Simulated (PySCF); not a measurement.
A molecule has these computed properties:

```
Item                                                                                                       Value
----------------------------------------------------------------------------------------------------  ----------
orbital gap (CAM-B3LYP/def2-TZVPD, PySCF; gas phase, geometry B3LYP-D3(BJ)/def2-TZVP)                    8.82 eV
orbital gap (PBE/def2-TZVPD, PySCF; gas phase, geometry B3LYP-D3(BJ)/def2-TZVP)                          4.21 eV
mean static polarisability (PBE/def2-TZVPD, PySCF; gas phase, geometry B3LYP-D3(BJ)/def2-TZVP)        28.8 bohr³
highest occupied level (CAM-B3LYP/def2-TZVPD, PySCF; gas phase, geometry B3LYP-D3(BJ)/def2-TZVP)       -18.82 eV
mean static polarisability (CAM-B3LYP/def2-TZVPD, PySCF; gas phase, geometry B3LYP-D3(BJ)/def2-TZVP)  27.5 bohr³
highest occupied level (PBE/def2-TZVPD, PySCF; gas phase, geometry B3LYP-D3(BJ)/def2-TZVP)             -15.91 eV
```

Identify it.
A) F3S+ (SMILES F[S+](F)F)
B) H3Sb (SMILES [SbH3])
C) F2Sb+ (SMILES [F][Sb+][F])
D) FMg+ (SMILES [F][Mg+])

C, F2Sb+ (SMILES [F][Sb+][F]). The others differ: F3S+ (SMILES F[S+](F)F) has orbital gap 7.27 eV (PBE/def2-TZVPD, PySCF) and mean static polarisability 20.8 bohr³ (PBE/def2-TZVPD, PySCF); H3Sb (SMILES [SbH3]) has highest occupied level -6.52 eV (PBE/def2-TZVPD, PySCF; gas phase, geometry B3LYP-D3(BJ)/def2-TZVPD) and highest occupied level -8.80 eV (CAM-B3LYP/def2-TZVPD, PySCF; gas phase, geometry B3LYP-D3(BJ)/def2-TZVPD); FMg+ (SMILES [F][Mg+]) has mean static polarisability 10.9 bohr³ (CAM-B3LYP/def2-TZVPD, PySCF; gas phase, geometry r2SCAN-D4/def2-TZVPD) and mean static polarisability 13.3 bohr³ (PBE/def2-TZVPD, PySCF; gas phase, geometry PBE0-D3(BJ)/def2-TZVPD).
